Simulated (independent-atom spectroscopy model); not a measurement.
# Angle-resolved photoemission from 1.8 nm Cr on Si

Model calculation of the angle-resolved photoelectron peak ratio of a uniform film on a substrate, with effective attenuation lengths from TPP-2M inelastic mean free paths (nominal band gaps) corrected for elastic scattering by the single-scattering albedo, Dirac-Hartree-Slater cross sections, magic-angle geometry in the dipole approximation. Angles are from the surface normal. Film Cr (6.38 g/cm³) on Si (2.33 g/cm³), photon energy 1253.6 eV, peaks Cr 2p3/2 (film) and Si 2s (substrate).

Attenuation lengths: 1.05 nm for the film peak in the film, 1.58 nm for the substrate peak in the film and 2.33 nm in the substrate.

The ratio is R = R∞·[1 − exp(−d/(L_f cos θ))]/exp(−d/(L_s cos θ)), with L_f and L_s the first two lengths and R∞ = 5.804 the ratio of the bulk signals, which holds the third.

```csv
emission angle (°),film/substrate ratio
0,14.9
10,15.2
20,16.4
30,18.6
40,22.9
45,26.5
50,31.7
55,40.1
```
